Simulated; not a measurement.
Te2Ru:
```
CELL_PARAMETERS angstrom
      5.34756     0.00000     0.00000
      0.00000     6.46671     0.00000
      0.00000     0.00000     4.06759
ATOMIC_POSITIONS crystal
  Te 0.22157 0.36646 0.00000
  Te 0.77843 0.63354 0.00000
  Te 0.72157 0.13354 0.50000
  Te 0.27843 0.86646 0.50000
  Ru 0.00000 0.00000 0.00000
  Ru 0.50000 0.50000 0.50000
```

Relaxed with PBE. Special points in fractions of this cell's reciprocal vectors: Γ (0.000, 0.000, 0.000); X (0.500, 0.000, 0.000); S (0.500, 0.500, 0.000); Y (0.000, 0.500, 0.000); Z (0.000, 0.000, 0.500); U (0.500, 0.000, 0.500); R (0.500, 0.500, 0.500); T (0.000, 0.500, 0.500).

List the band energies nearest the valence-band maximum at these points for DFT-PBE with PAW potentials.

In eV from the valence-band maximum; about four levels below and three above (degenerate sets whole), none deeper than 8.9 eV; points with the same levels are listed once.

```json
[
 {"k": "Γ", "below": "-1.48 -1.31 -0.79 -0.60", "above": "0.88 0.96 2.30"},
 {"k": "X", "below": "-1.12 -1.12 -0.34 -0.34", "above": "1.25 1.25 2.04 2.04"},
 {"k": "S", "below": "-1.21 -1.21 -0.78 -0.78", "above": "0.93 0.93 2.21 2.21"},
 {"k": "Y", "below": "-1.20 -1.20 -0.72 -0.72", "above": "0.62 0.62 2.45 2.45"},
 {"k": "Z", "below": "-1.28 -1.28 -1.24 -1.24", "above": "1.13 1.13 1.55 1.55"},
 {"k": "U", "below": "-1.22 -1.22 -1.11 -1.11", "above": "1.04 1.04 1.23 1.23"},
 {"k": "R", "below": "-1.20 -1.20 -0.91 -0.91", "above": "0.98 0.98 1.94 1.94"},
 {"k": "T", "below": "-1.94 -1.94 -1.22 -1.22", "above": "0.28 0.28 2.13 2.13"}
]
```

Space group Pnnm. The first step of the workflow began from a Materials Project structure, measured or hypothetical; the Crystallography Open Database files this formula in space group No. 58, but the cells were not matched. Its standing as an ambient phase is unchecked. The cell was relaxed with PBE under the symmetry of its start; whether a distortion lowers the energy is not shown. The run is not spin-polarised. Spin–orbit coupling is left out wherever it is not named.

Potentials: the later of the program's two PAW sets.
